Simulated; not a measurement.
BaSe:
```
BaSe
1.0
    0.00000     3.32353     3.32353
    3.32353     0.00000     3.32353
    3.32353     3.32353     0.00000
Ba Se
1 1
Cartesian
  0.00000   0.00000   0.00000
  3.32353   3.32353   3.32353
```

Relaxed with r²SCAN.

Task: Map the electron localisation function on the plane through (0.000, 0.000, 0.000) spanned by u = [1, 0, 0] and v = [0, 1, -1] in lattice vectors, from the unnamed program at the r²SCAN level (PAW).

Result: x is the fraction of u, y of v (the angle between them is 90°; rows are the nearest grid lines); atoms in the plane: Ba at (0.00, 0.00), Se at (0.50, 0.50).
```
|  .#@@%=.       .=%@@#.  |
|  -%@@%=         =%@@%-  |
|.-#@@@#:   ...   :#@@@#-.|
|#%@@@%=. .:===:. .=%@@@%#|
|@@@@%+:..-+###+-..:+%@@@@|
|@@@%+:..-*#%%%#*-..:+%@@@|
|%%#=:..-*%%@@@%%*-..:=#%%|
|==:...-*%%@@@@@%%*-...:==|
|.   .-*%%@@@@@@@%%*-.   .|
|   .-*%%@@%%#%%@@%%*-.   |
|   :+#%@@%#+=+#%@@%#+:   |
|  .=#%@@@%+:.:+%@@@%#=.  |
|  .=#%@@@%+:.:+%@@@%#=.  |
|   :+#%@@%#+=+#%@@%#+:   |
|   .-*%%@@%%#%%@@%%*-.   |
|.   .-*%%@@@@@@@%%*-.   .|
|==:...-*%%@@@@@%%*-...:==|
|%%#=:..-*%%@@@%%*-..:=#%%|
|@@@%+:..-*#%%%#*-..:+%@@@|
|@@@@%+:..-+###+-..:+%@@@@|
|#%@@@%=. .:===:. .=%@@@%#|
|.-#@@@#:   ...   :#@@@#-.|
|  -%@@%=         =%@@%-  |
|  .#@@%=.       .=%@@#.  |
```
Scale: ten equal steps from 0.000 (start of ' ') to 0.878 (end of '@'), in the order ' .:-=+*#%@'; x runs from 0.000 to 1.00, y from 0.000 (bottom) to 1.00 (top).

The density is the valence pseudo-density with augmentation charge, so density and ELF within about 1 Å of a nucleus are not all-electron values.

Space group Fm-3m (rock salt). Symmetry was held in the r²SCAN relaxation; phonons on a q-mesh show no instability. Scalar-relativistic: spin–orbit coupling is off unless named, which matters more the heavier the elements.

Potentials: the later of the program's two PAW sets.
